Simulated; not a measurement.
Unnamed-code input:

Unnamed-code input:
```yaml
crystal:
  lattice:
    - [4.0198206487, 0.0, 0.0]
    - [-2.0099103244, 3.4812668004, 0.0]
    - [0.0, 0.0, 5.0908749013]
  atoms:
    - { symbol: Te, position: [0.6666666667, 0.3333333333, 0.7367424431] }
    - { symbol: Te, position: [0.3333333333, 0.6666666667, 0.2632575569] }
    - { symbol: Pt, position: [0.0, 0.0, 0.0] }
kpoints:
  mp_grid: { grid: [12, 12, 8] }
  band_path:
    path:
      - [[0.0, 0.0, 0.0], [0.5, 0.0, 0.0], [0.3333333333, 0.3333333333, 0.0], [0.0, 0.0, 0.0], [0.0, 0.0, 0.5], [0.5, 0.0, 0.5], [0.3333333333, 0.3333333333, 0.5], [0.0, 0.0, 0.5]]  # Γ-M-K-Γ-A-L-H-A
      - [[0.5, 0.0, 0.5], [0.5, 0.0, 0.0]]  # L-M
      - [[0.3333333333, 0.3333333333, 0.5], [0.3333333333, 0.3333333333, 0.0]]  # H-K
    npoints: 12
basis: { xc_grid: 2 }
hamiltonian:
  xc: lda
  pseudopotentials: { paw: { folder: ./paw }, kind: paw }
scf:
  n_extra_bands: 8
  convergence: { dr2_threshold: 0.0000000001 }
  occupations: { method: gaussian, width: 0.05 }
checkpoint: { write: metal.run }
output:
  forces: true
  stress: true
  eigenvalues: true
  cutoff_correction: 700 eV
  dos:
    e_range: [-15.0, 12.0]
    de: 0.05
    nscf_kmesh: { grid: [18, 18, 12] }
    projected: { site_lists: { cell: [Pt, Te] } }
```

Output (shortened):

```
Pseudopotentials: kind: paw
Pseudopotential: Te, paw, valence charge 16
Pseudopotential: Pt, paw, valence charge 18
Functional definition: SPW92
Crystal: 3 atoms, lattice volume = 71.242 Å³
Basis set: ecut = 420 eV, 1397 PW (Γ), exchange–correlation on 54×54×72 points (8 copies of the dense FFT grid, shifted against one another)
Bands: 33, of which v1, the nominal top of the filled ones, is band 25 counted from 1 (24 counted from 0)
Symmetry: 12 space group operations
Space group: P-3m1 (ITA 164), of the structure as read, at distance tolerance 4.1e-5 Å
k-points: 131 of 1152
PAW frozen core: Te, regenerated for the run's functional, and the local potential with it
PAW frozen core: Pt, regenerated for the run's functional, and the local potential with it
Initial density: superposition of atomic densities (chi_scale 0.1, normalization cell, long waves kept (reshape's long-wave potential 0.00 eV rms))
Initial wavefunctions: pseudopotential atomic-orbital guess
Eigensolver: davidson
Functional: x = slater, c = lda
SCF iter   1: F=—  HF=-25903.136395 eV  |F-HF|=—  |Δ(HF+E_count)|=         —  Δρ=7.95e-2  dr2=5.95e0  ethr=3.10e-3  ⟨swp⟩=8.9  Hψ=22534  notcnv=0  defer=40
all-band conjugate gradients solve this SCF's bands
preconditioner: auto → Kerker (q_TF=auto, 2.572 Å⁻¹)
SCF iter   2: F=—  HF=-25902.304793 eV  |F-HF|=—  |Δ(HF+E_count)|=   8.32e-1  Δρ=3.75e-2  dr2=1.39e0  ethr=3.10e-3  ⟨swp⟩=2.0  Hψ=6633  notcnv=0  defer=371
SCF iter   3: F=—  HF=-25902.076374 eV  |F-HF|=—  |Δ(HF+E_count)|=   2.28e-1  Δρ=5.46e-3  dr2=2.07e-2  ethr=2.78e-3  ⟨swp⟩=2.0  Hψ=5490  notcnv=0  defer=372
SCF iter   4: F=—  HF=-25902.073713 eV  |F-HF|=—  |Δ(HF+E_count)|=   2.66e-3  Δρ=7.28e-4  dr2=5.83e-4  ethr=4.15e-5  ⟨swp⟩=2.3  Hψ=8644  notcnv=0  defer=369
SCF iter   5: F=—  HF=-25902.073634 eV  |F-HF|=—  |Δ(HF+E_count)|=   7.93e-5  Δρ=2.57e-4  dr2=9.55e-5  ethr=1.17e-6  ⟨swp⟩=2.6  Hψ=6865  notcnv=0  defer=369
SCF iter   6: F=—  HF=-25902.073606 eV  |F-HF|=—  |Δ(HF+E_count)|=   2.75e-5  Δρ=7.31e-5  dr2=8.22e-6  ethr=1.91e-7  ⟨swp⟩=3.0  Hψ=7084  notcnv=0  defer=369
SCF iter   7: F=—  HF=-25902.073603 eV  |F-HF|=—  |Δ(HF+E_count)|=   3.73e-6  Δρ=2.73e-5  dr2=8.75e-7  ethr=1.64e-8  ⟨swp⟩=2.7  Hψ=6702  notcnv=0  defer=369
SCF iter   8: F=—  HF=-25902.073606 eV  |F-HF|=—  |Δ(HF+E_count)|=   2.99e-6  Δρ=9.32e-6  dr2=1.39e-7  ethr=1.75e-9  ⟨swp⟩=2.8  Hψ=6719  notcnv=0  defer=369
SCF iter  11: F=-25902.073606 eV  HF=-25902.073606 eV  |F-HF|=7.28e-12  |Δ(HF+E_count)|=  1.16e-10  Δρ=3.19e-7  dr2=9.10e-11  ethr=1.00e-12  ⟨swp⟩=13.1  Hψ=22812  notcnv=0
SCF 1 converged in 11 iterations: F = -25902.073606 eV  dr2 = 9.10e-11
NSCF: frozen V_eff on 111 k-points
NSCF: frozen V_eff on 394 k-points
SCF converged after 11 iterations
Free energy (F): -25902.073606 eV
Harris-Foulkes:  -25902.073606 eV  (|F-HF|=7.28e-12)
Internal energy: -25902.071563 eV  (E = F + TS)
E sigma→0 (E₀):  -25902.072584 eV
Entropy (-TS):   -0.002043 eV (-0.681 meV/atom)
Estimated correction to a cutoff of 700 eV: -0.006685 eV
Fermi energy:    14.008689 eV
--- Per-component energies (eV) ---
  E_band       = -687.598797
  E_kinetic    = 947.673162
  E_local      = -5053.050374  (includes V_loc(G=0)·N_el)
  E_nonlocal   = 352.754268
  E_hartree    = 2331.996436
  E_xc         = -477.648054
  E_vxc        = -479.648128  (∫ρ·V_xc dr)
  E_paw        = -18243.691587  (= ΣΔE_a)
  E_vpaw       = -1119.321999  (= ΣTr[D̂ρ^β])
  E_aug_tail   = 0.001186  (compensation charges beyond the density's cutoff)
  E_ewald      = -5761.927792
  E_core_change = 1.821192  (= ΣΔE_core)
  E_smearing   = -0.002043  (= −TS)
  E_closure    = 0.000000  (closes the sum)
  Σ components = -25902.073606   (vs F -25902.073606, Δ=0.00e0)
  [band-id]    e_kinetic+e_local+e_nonlocal+2·e_hartree+e_vxc+e_vpaw+e_augmentation_tail = -687.599014   (vs E_band -687.598797, Δ=-2.16e-4)
--- Forces (eV/Å), atoms counted from 1 ---
  atom   1  Te     0.00000000     0.00000000     0.00017556
  atom   2  Te     0.00000000     0.00000000    -0.00017556
  atom   3  Pt     0.00000000     0.00000000     0.00000000
  max |Σ_I F_I| component: 2.31e-18 eV/Å
--- Stress (GPa, compression-positive) ---
       -0.002924       0.000000       0.000000
        0.000000      -0.002924       0.000000
        0.000000       0.000000       0.001060
  P = ⅓ Tr σ = -0.0016 GPa (-0.016 kbar)
  The stress holds the Pulay correction. Without it, at fixed plane waves, as pw.x and ABINIT print it: P = -0.0593 GPa
  The stress includes an estimate of the error left by incomplete SCF convergence (largest component 0.0001 GPa).
--- Band table (eV; the first three rows and the last of 131) ---
  k-point 0: bands = ["-85.3483", "-39.4358", "-39.4358", "-39.3433", "-23.4629", "-23.4629", "-23.4461", "-23.4393", "-23.4388", "-23.4388", "-23.4381", "-23.4381", "-23.4306", "-23.4306", "-0.2983", "3.3567", "7.1094", "8.1656", "8.1656", "10.1921", "10.1921", "11.3070", "13.5128", "13.5128", "14.9034", "14.9034", "15.6437", "16.5432", "18.2479", "20.0009", "20.0009", "23.4094", "23.5592"]
  k-point 1: bands = ["-85.3483", "-39.4358", "-39.4358", "-39.3433", "-23.4622", "-23.4622", "-23.4460", "-23.4405", "-23.4405", "-23.4394", "-23.4371", "-23.4371", "-23.4306", "-23.4306", "-0.2184", "3.0622", "7.4657", "8.1814", "8.1814", "10.1849", "10.1849", "11.3275", "13.3470", "13.3470", "15.1283", "15.1283", "15.1660", "16.6892", "18.5941", "19.9024", "19.9024", "23.0297", "23.0297"]
  k-point 2: bands = ["-85.3483", "-39.4358", "-39.4358", "-39.3434", "-23.4602", "-23.4602", "-23.4457", "-23.4428", "-23.4428", "-23.4396", "-23.4369", "-23.4369", "-23.4305", "-23.4305", "0.0170", "2.4176", "8.2205", "8.2205", "8.2675", "10.1689", "10.1689", "11.3925", "13.0418", "13.0418", "14.1914", "15.6062", "15.6062", "17.1278", "19.1945", "19.6226", "19.6226", "22.1262", "22.3060"]
  k-point 130: bands = ["-85.3483", "-39.4382", "-39.4382", "-39.3431", "-23.4540", "-23.4531", "-23.4531", "-23.4421", "-23.4373", "-23.4373", "-23.4367", "-23.4350", "-23.4338", "-23.4338", "2.1291", "2.1291", "7.7597", "7.7597", "8.0155", "9.6562", "9.9271", "9.9271", "10.4790", "11.2737", "11.2737", "16.6888", "16.6888", "19.9395", "20.9279", "20.9423", "20.9423", "22.4508", "22.7724"]
  band table: 33 of 33 bands, residual norms ≤ 1.0e-3 eV
```

Cost: roughly 90 core-seconds on shared cores.

The LDA relaxation kept the symmetry of its start; of distortions, only those at the zone centre were tested. No spin polarisation was allowed. A crystal of weakly bound layers computed without a dispersion correction: the cell and the soft elastic constants depend strongly on that. Scalar-relativistic: spin–orbit coupling is off unless named, which matters more the heavier the elements.

Potentials: the earlier of the program's two PAW sets. The files were generated under PBE; for other functionals the program regenerates the frozen cores, and for LDA and PBEsol the local potential too.

The unnamed code is a plane-wave DFT program.
